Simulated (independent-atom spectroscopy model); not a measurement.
Model calculation of the specular X-ray reflectivity by Parratt recursion with Névot-Croce roughness and Henke factors; no beam divergence or background; θ is the grazing angle of incidence, not 2θ. Photon energy 8047.8 eV (λ = 1.5406 Å).

Task: A film of CuO lies on SiO₂ (density 2.2 g/cm³, roughness 0.61 nm). What thickness, density and surface roughness give this curve?

| θ (°) | log₁₀ R |
| --- | --- |
| 0.1 | -0.01 |
| 0.15 | -0.01 |
| 0.2 | -0.01 |
| 0.25 | -0.04 |
| 0.3 | -0.11 |
| 0.35 | -0.38 |
| 0.4 | -1.31 |
| 0.45 | -1.89 |
| 0.5 | -1.49 |
| 0.55 | -1.65 |
| 0.6 | -2.18 |
| 0.65 | -3.06 |
| 0.7 | -2.58 |
| 0.75 | -2.37 |
| 0.8 | -2.50 |
| 0.85 | -2.93 |
| 0.9 | -3.68 |
| 0.95 | -3.37 |
| 1 | -3.07 |
| 1.05 | -3.10 |
| 1.1 | -3.39 |
| 1.15 | -4.00 |
| 1.2 | -4.14 |
| 1.25 | -3.74 |
| 1.3 | -3.64 |
| 1.35 | -3.80 |
| 1.4 | -4.22 |
| 1.45 | -4.73 |
| 1.5 | -4.43 |
| 1.55 | -4.20 |
| 1.6 | -4.23 |
| 1.65 | -4.49 |
| 1.7 | -4.98 |
| 1.75 | -5.11 |
| 1.8 | -4.81 |
| 1.85 | -4.71 |
| 1.9 | -4.83 |
| 1.95 | -5.18 |
| 2 | -5.58 |
| 2.05 | -5.45 |
| 2.1 | -5.25 |
| 2.15 | -5.26 |
| 2.2 | -5.46 |
| 2.25 | -5.83 |
| 2.3 | -6.03 |
| 2.35 | -5.85 |
| 2.4 | -5.75 |
| 2.45 | -5.84 |
| 2.5 | -6.10 |
| 2.55 | -6.43 |
| 2.6 | -6.45 |
| 2.65 | -6.32 |
| 2.7 | -6.30 |
| 2.75 | -6.45 |
| 2.8 | -6.73 |
| 2.85 | -6.95 |
| 2.9 | -6.91 |
| 2.95 | -6.84 |
| 3 | -6.90 |
| 3.05 | -7.09 |

Result: The curve was made with thickness 15.6 nm, density 5.61 g/cm³ and roughness 0.5 nm. In a fit the fringe spacing fixes the thickness, the fringe contrast, and the critical angle where the film's is the higher one, the density, and the decay at high angle the roughness. Three successive clear minima on this grid, from 2.3° to 2.85°, give λ/(2Δsin θ) ≈ 16 nm without a refraction correction.
